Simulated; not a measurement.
With PBEsol in a plane-wave PAW code, In$_{3}$GaSbAs$_{3}$ in the orthorhombic phase (Pmm2; Pearson symbol oP8) relaxes to a = 4.294 Å, b = 4.313 Å, c = 12.218 Å. In on 1a has 4 nearest neighbours from 2.64 Å (tetrahedral); As on 1b has 4 nearest neighbours from 2.64 Å (tetrahedral); In on 1d has 4 nearest neighbours from 2.64 Å (tetrahedral); As on 1c has 4 nearest neighbours from 2.64 Å (tetrahedral). Against the elements it lies at -0.17 eV/atom, with no fitted shifts.

Electronic character: no gap, with almost no states at the Fermi level (zero-gap or semimetallic).

An equation-of-state fit gives a bulk modulus of 54.2 GPa.

The start of the workflow was typed in or built on a structure type; neither database checked (COD, Materials Project) lists it. Whether it is the stable phase at ambient conditions was not checked. Symmetry was held in the PBEsol relaxation; its stability against distortions is not shown here. The references are the lowest solids computed at this level, not always the standard phases. Spin–orbit coupling is left out wherever it is not named.

Potentials: the earlier of the program's two PAW sets. The files were generated under PBE; for other functionals the program regenerates the frozen cores, and for LDA and PBEsol the local potential too.
